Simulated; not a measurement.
Pressure against volume in TmH3

It was reached by relaxing an invented guess, and it needn't be the stable form of this composition.

Method: DFT PBE, scalar-relativistic, plane waves, PAW, and for the lanthanide a 4f-in-core norm-conserving potential. Cutoff 690 eV, Γ-centred 6×6×8 mesh (8-atom cell), Gaussian smearing of 0.02 eV, no spin polarisation.

```cif
data_structure
_symmetry_space_group_name_H-M 'P6_3/m'
_symmetry_Int_Tables_number 176
_cell_length_a 5.4761
_cell_length_b 5.4761
_cell_length_c 3.4337
_cell_angle_alpha 90.000
_cell_angle_beta 90.000
_cell_angle_gamma 120.000
_cell_volume 89.17
loop_
_atom_site_label
_atom_site_type_symbol
_atom_site_symmetry_multiplicity
_atom_site_Wyckoff_symbol
_atom_site_fract_x
_atom_site_fract_y
_atom_site_fract_z
_atom_site_occupancy
Tm1 Tm 2 c 0.33333 0.66667 0.25000 1
H1 H 6 h 0.41526 0.32396 0.25000 1
```

The cell was set to several volumes, with shape and atoms relaxed at each where symmetry leaves them free. Pressure is positive in compression, and energies count from the lowest row.

| row | V (Å³/atom) | P (GPa) | ΔE (meV/atom) | gap on mesh (eV) |
| --- | --- | --- | --- | --- |
| 1 | 9.809 | 6.50 | 26.1 | 2.93 |
| 2 | 10.143 | 4.75 | 14.4 | 3.01 |
| 3 | 10.478 | ? | ? | ? |
| 4 | 10.812 | 1.48 | 1.6 | 3.11 |
| 5 | 11.147 | 0.00 | 0.0 | 3.13 |
| 6 | 11.481 | -1.31 | 1.4 | 3.15 |
| 7 | 11.815 | -2.52 | 5.4 | 3.13 |
| 8 | 12.261 | -3.96 | 14.4 | 3.11 |

Problem. Find B = −V·ΔP/ΔV from rows 4 and 6 and from rows 1 and 2, and from the two its slope B′ and its value B0 at zero pressure.

Solution. Rows 4 and 6 give −(10.812 + 11.481)/2 × (-1.31 − (1.48))/(11.481 − 10.812) = 46.5 GPa at a mean pressure of 0.08 GPa. Rows 1 and 2 give −(9.809 + 10.143)/2 × (4.75 − (6.50))/(10.143 − 9.809) = 52.3 GPa at a mean pressure of 5.62 GPa. So B′ = (52.3 − 46.5)/(5.62 − (0.08)) = 1.05 and B0 = 46.5 − 1.05 × (0.08) = 46.4 GPa. A third-order Birch–Murnaghan fit to all the energies gives B0 = 46.1 GPa and B′ = 1.8.

Problem. Estimate the pressure and energy of row 3.

Solution. From row 5, V0 = 11.147 × (1 + (0.00)/46.4) = 11.147 Å³/atom. Murnaghan's form P = (B0/B′)·[(V0/V)^B′ − 1] gives (46.4/1.05) × [(11.147/10.478)^1.05 − 1] = 2.97 GPa; the computed pressure is 3.06 GPa, so the estimate is off by -0.09 GPa. The work of compression from row 4, with the mean of the two pressures, gives ΔE = 1.6 + (2.97 + 1.48)/2 × (10.812 − 10.478)/160.2 × 1000 = 6.2 meV/atom (1 eV/Å³ = 160.2 GPa); the computed value is 6.3 meV/atom.

Problem. Fit the gap against pressure through the other rows and estimate it at the computed pressure of row 3.

Solution. Over the 7 rows the mean pressure is 0.7057 GPa and the mean gap is 3.081 eV. The sums of products of deviations are S_xx = 87.26 and S_xy = -1.607, so the slope is -1.607/87.26 = -0.01842 (r = -0.87, rms misfit 0.04 eV). At 3.06 GPa the line gives 3.081 + (-0.01842) × (3.06 − 0.7057) = 3.04 eV. The computed value is 3.07 eV, so the line is off by -0.03 eV, less than the largest miss among the fitted rows (0.06 eV). The rows follow a line poorly: the gap bends, or the lowest transition changes along the series.

Kohn–Sham gaps at this level usually fall short of measured ones. All volumes keep the k mesh of the relaxed cell. A later test with randomly moved atoms came back to the same energy, though modes that don't fit the test's cell weren't probed.

The lanthanide is trivalent by construction, without f bands, f moments or other valences.

Wall times with 8 atoms in the input, where recorded: PBE cell relaxation (2 runs), 6.1 to 6.4 s each; PBE fixed-volume relaxation (7 runs), 13 to 21 s each. They ran on one thread of AMD EPYC 9R45 (Zen 5). Launch command: `dft run input.yaml --threads 1 --pin off --max-ram 2816MiB --backend cpu --events-out ev --progress --plain --runs-dir out`. The times give a sense of scale, and aren't a controlled comparison. The hosts were shared, so the times are rough. The program was a development build.
